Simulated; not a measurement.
Data:

KHgAs in space group P6_3/mmc (No. 194; K on 2a, Hg on 2d, As on 2c), a = 4.610 Å, b = 4.610 Å, c = 10.246 Å, α = 90.00°, β = 90.00°, γ = 120.00°.

This is the PBE-relaxed structure.

Question: All from plane-wave PAW PBE, unless another level is named. Estimate the bulk modulus (Birch–Murnaghan fit).

Answer: 20.7 GPa.

Question: What about the highest zone-centre frequency?

Answer: 141 cm^-1.

The first step of the workflow began from a Materials Project structure, measured or hypothetical; the Crystallography Open Database files this formula in space group No. 194, but the cells were not matched. Whether it is the stable phase at ambient conditions was not checked. Symmetry was held in the PBE relaxation; of distortions, only those at the zone centre were tested. As this level gives no gap, phonon frequencies hold no LO–TO term and depend on the k-mesh and smearing (Fermi–Dirac, 0.1 eV here). Scalar-relativistic: spin–orbit coupling is off unless named, which matters more the heavier the elements.

Potentials: the later of the program's two PAW sets.
